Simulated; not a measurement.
The following input was run with an electronic-structure code.

```yaml
crystal:
  lattice:
    - [-4.1062219555, 4.1062219555, 1.4729038256]
    - [4.1062219555, -4.1062219555, 1.4729038256]
    - [4.1062219555, 4.1062219555, -1.4729038256]
  atoms:
    - { symbol: Ni, position: [0.38, 0.31, 0.69] }
    - { symbol: Ni, position: [0.31, 0.62, 0.93] }
    - { symbol: Ni, position: [0.62, 0.69, 0.31] }
    - { symbol: Ni, position: [0.69, 0.38, 0.07] }
    - { symbol: Ni, position: [0.0, 0.0, 0.0] }
    - { symbol: S, position: [0.28, 0.06, 0.34] }
    - { symbol: S, position: [0.06, 0.72, 0.78] }
    - { symbol: S, position: [0.72, 0.94, 0.66] }
    - { symbol: S, position: [0.94, 0.28, 0.22] }
basis:
  ecutwfc: 420
kpoints:
  mp_grid: { grid: [12, 12, 12] }
hamiltonian:
  xc: pbe
scf:
  occupations: { method: gaussian, width: 0.1 }
output:
  forces: true
  stress: true
  eigenvalues: true
```

Run as
```bash
dft run input.yaml --threads 2 --pin off --max-ram 3584MiB --backend cpu --events-out ev --progress --plain --runs-dir out
```

Computed with DFT PBE, scalar-relativistic, plane waves, PAW.

From the run's log, abridged:

```
Pseudopotentials: kind: paw
Pseudopotential: Ni, paw, valence charge 18, recommended cutoff 420 eV (normal)
Pseudopotential: S, paw, valence charge 6, recommended cutoff 420 eV (normal)
Functional definition: PBE
Crystal: 9 atoms, lattice volume = 99.339 Å³
Basis set: ecut = 420 eV, 1897 PW (Γ), FFT grids on a1+a2, a2, a3, exchange–correlation on 40×90×90 points (8 copies of the dense FFT grid, shifted against one another)
Bands: 69, of which v1, the nominal top of the filled ones, is band 57 counted from 1 (56 counted from 0)
Symmetry: 8 space group operations
Space group: I4/m (ITA 87), of the structure as read, at distance tolerance 4.6e-5 Å
k-points: 242 of 1728
Initial density: superposition of atomic densities (neutral atoms: chi_scale 0, normalization atom), corrected by the library's trained network
Initial wavefunctions: pseudopotential atomic-orbital guess
Functional: x = pbe(κ = 0.804, μ = 0.21951497), c = pbe(β = 0.06672455)
SCF iter   1: F=—  HF=-32806.213708 eV  |F-HF|=—  |Δ(HF+E_count)|=         —  Δρ=2.17e-2  dr2=4.14e-1  ethr=1.77e-3  ⟨swp⟩=5.6  Hψ=63474  notcnv=0  defer=361
SCF iter   2: F=—  HF=-32806.200391 eV  |F-HF|=—  |Δ(HF+E_count)|=   1.33e-2  Δρ=1.76e-2  dr2=1.86e-1  ethr=3.64e-4  ⟨swp⟩=2.0  Hψ=25606  notcnv=0  defer=1524
SCF iter   3: F=—  HF=-32806.174444 eV  |F-HF|=—  |Δ(HF+E_count)|=   2.59e-2  Δρ=6.16e-3  dr2=2.33e-2  ethr=1.63e-4  ⟨swp⟩=2.0  Hψ=24529  notcnv=0  defer=1524
SCF iter   4: F=—  HF=-32806.170643 eV  |F-HF|=—  |Δ(HF+E_count)|=   3.80e-3  Δρ=1.20e-3  dr2=1.48e-3  ethr=2.04e-5  ⟨swp⟩=2.0  Hψ=22538  notcnv=0  defer=1524
SCF iter   5: F=—  HF=-32806.170577 eV  |F-HF|=—  |Δ(HF+E_count)|=   6.60e-5  Δρ=2.75e-4  dr2=4.27e-5  ethr=1.30e-6  ⟨swp⟩=2.4  Hψ=26423  notcnv=0  defer=1524
SCF iter   6: F=—  HF=-32806.170551 eV  |F-HF|=—  |Δ(HF+E_count)|=   2.63e-5  Δρ=7.44e-5  dr2=1.34e-6  ethr=3.75e-8  ⟨swp⟩=2.0  Hψ=26527  notcnv=0  defer=1516
SCF iter   7: F=—  HF=-32806.170553 eV  |F-HF|=—  |Δ(HF+E_count)|=   1.83e-6  Δρ=4.30e-5  dr2=1.18e-6  ethr=1.18e-9  ⟨swp⟩=2.0  Hψ=24374  notcnv=0  defer=1515
SCF iter   8: F=-32806.170553 eV  HF=-32806.170553 eV  |F-HF|=7.39e-8  |Δ(HF+E_count)|=   1.46e-7  Δρ=1.06e-5  dr2=8.98e-8  ethr=8.77e-11  ⟨swp⟩=9.8  Hψ=82019  notcnv=0
SCF 1 converged in 8 iterations: F = -32806.170553 eV  dr2 = 8.98e-8
SCF converged after 8 iterations
Free energy (F): -32806.170553 eV
Harris-Foulkes:  -32806.170553 eV  (|F-HF|=7.39e-8)
Internal energy: -32806.146785 eV  (E = F + TS)
E sigma→0 (E₀):  -32806.158669 eV
Entropy (-TS):   -0.023767 eV (-2.641 meV/atom)
Fermi energy:    17.250736 eV
--- Per-component energies (eV) ---
  E_band       = -1350.075634
  E_kinetic    = 1884.901036
  E_local      = -24075.772602  (includes V_loc(G=0)·N_el)
  E_nonlocal   = 3320.780642
  E_hartree    = 10558.601856
  E_xc         = -827.008072
  E_vxc        = -916.807177  (∫ρ·V_xc dr)
  E_paw        = -10569.744087  (= ΣΔE_a)
  E_vpaw       = -2680.408267  (= ΣTr[D̂ρ^β])
  E_aug_tail   = 0.002704  (compensation charges beyond the density's cutoff)
  E_ewald      = -13097.908263
  E_smearing   = -0.023767  (= −TS)
--- Forces (eV/Å), atoms counted from 1 ---
  atom   1  Ni    -1.39006396    -1.04715064     0.00000000
  atom   2  Ni     1.04715064    -1.39006396     0.00000000
  atom   3  Ni     1.39006396     1.04715064     0.00000000
  atom   4  Ni    -1.04715064     1.39006396     0.00000000
  atom   5  Ni     0.00000000     0.00000000     0.00000000
  atom   6  S     -0.05357222    -0.12656992     0.00000000
  atom   7  S      0.12656992    -0.05357222     0.00000000
  atom   8  S      0.05357222     0.12656992     0.00000000
  atom   9  S     -0.12656992     0.05357222     0.00000000
--- Stress (GPa, compression-positive) ---
       34.169917       0.000008       0.000000
       -0.000008      34.169917       0.000000
        0.000000       0.000000      49.651616
  P = ⅓ Tr σ = 39.3305 GPa (393.305 kbar)
--- Band table (eV; the first three rows and the last of 242) ---
  k-point 0: bands = ["-86.5278", "-86.5212", "-86.5212", "-86.5207", "-85.8988", "-47.1029", "-47.0824", "-47.0824", "-47.0618", "-46.9909", "-46.9901", "-46.9901", "-46.9784", "-46.8373", "-46.8165", "-46.8165", "-46.7983", "-46.4533", "-46.4533", "-46.0861", "-0.1189", "1.8591", "1.8591", "2.6843", "7.8220", "8.3877", "9.2623", "9.2623", "11.7963", "12.0622", "12.2684", "12.4014", "12.6609", "12.6609", "12.8250", "12.8250", "13.7965", "13.7965", "13.8166", "13.8601", "14.0612", "14.1066", "14.1066", "14.7113", "14.7729", "15.4301", "15.5453", "15.6972", "15.9863", "16.1991", "16.1991", "16.2994", "16.3788", "16.3788", "17.1512", "17.4367", "17.4367", "17.6859", "17.8861", "17.8861", "19.0 ...
  k-point 1: bands = ["-86.5277", "-86.5216", "-86.5212", "-86.5204", "-85.8988", "-47.1028", "-47.0826", "-47.0824", "-47.0617", "-46.9921", "-46.9901", "-46.9889", "-46.9785", "-46.8373", "-46.8177", "-46.8165", "-46.7970", "-46.4534", "-46.4533", "-46.0861", "-0.0960", "1.7974", "1.8739", "2.6849", "7.8392", "8.4207", "9.2145", "9.3484", "11.8044", "12.0686", "12.2196", "12.3508", "12.6500", "12.6652", "12.8221", "12.8768", "13.6772", "13.7586", "13.8847", "13.9471", "14.0343", "14.1162", "14.1451", "14.7035", "14.7785", "15.4226", "15.5148", "15.6941", "15.9741", "16.1869", "16.2019", "16.2411", "16.3577", "16.4282", "17.1221", "17.3729", "17.4403", "17.7270", "17.8715", "17.9501", "19.0 ...
  k-point 2: bands = ["-86.5276", "-86.5221", "-86.5212", "-86.5200", "-85.8988", "-47.1026", "-47.0830", "-47.0824", "-47.0616", "-46.9934", "-46.9901", "-46.9873", "-46.9788", "-46.8371", "-46.8206", "-46.8165", "-46.7941", "-46.4536", "-46.4533", "-46.0861", "-0.0278", "1.6338", "1.9173", "2.6737", "7.8726", "8.5585", "9.0826", "9.5715", "11.7915", "12.0875", "12.1124", "12.2607", "12.6187", "12.6769", "12.7694", "12.9765", "13.5798", "13.7048", "13.9254", "14.0064", "14.0749", "14.1475", "14.2029", "14.6828", "14.7925", "15.4031", "15.4210", "15.6850", "15.9415", "16.1690", "16.1696", "16.2095", "16.2949", "16.4571", "17.0517", "17.3038", "17.4466", "17.7689", "17.8360", "18.1072", "19.1 ...
  k-point 241: bands = ["-86.5252", "-86.5238", "-86.5238", "-86.5181", "-85.8988", "-47.1008", "-47.0843", "-47.0843", "-47.0603", "-46.9989", "-46.9864", "-46.9821", "-46.9821", "-46.8355", "-46.8355", "-46.8169", "-46.7784", "-46.4545", "-46.4545", "-46.0861", "1.1749", "1.1749", "1.4242", "1.6662", "9.0252", "9.5301", "10.2146", "10.2146", "10.6585", "11.4425", "11.4425", "12.1609", "12.3284", "12.5272", "12.5272", "12.7393", "13.8070", "13.8474", "13.8474", "14.2034", "14.5027", "14.5027", "14.5640", "14.7269", "14.7795", "14.7823", "14.7823", "14.9950", "15.5128", "15.7547", "15.8674", "16.3845", "16.3845", "16.4825", "16.5220", "16.7662", "16.7662", "18.4311", "18.4311", "18.9660", "1 ...
```

Self-consistency was reached.

It took 43 s on 2 threads of AMD EPYC 7R43 64-Core Processor (Zen 3) (shared host), peak memory 1.4 GiB.